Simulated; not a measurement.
A generated cell, not matched to a known phase here, of MgSi₂: Cmcm (No. 63), oS12; a = 4.251 Å, b = 13.013 Å, c = 3.508 Å, α = β = γ = 90.00°; Si 4c (0.000, 0.070, 0.250); Si 4c (0.000, 0.229, 0.750); Mg 4c (0.000, 0.406, 0.250). Method: PBEsol (plane waves to 420 eV, PAW, scalar-relativistic). Element references, the lowest calculated here: Si (Fd-3m), Mg (P6₃/mmc).

Total energies (eV/atom, σ → 0; comparable only within this code, potentials and settings):

```tsv
phase	E (eV/atom)
MgSi2 (Cmcm)	-1051.5339
Si (Fd-3m)	-621.4924
Mg (P6₃/mmc)	-1912.0522
```

Question: What is the formation energy of this Cmcm form of MgSi2 from the elements?

Answer: E_f = -1051.5339 − [1 × (-1912.0522) + 2 × (-621.4924)] / 3 = 0.15 eV/atom (0.4 eV per formula unit).

A lower structure of this composition may exist.

Static energies, no anion corrections, no zero-point energy. Values are rounded to 0.01 eV/atom. Not shown to be the ambient phase of their composition (a lower form may be missing, and a cell relaxed within its start's symmetry can be a saddle point): MgSi2 (Cmcm). The compounds carry no spin polarisation.
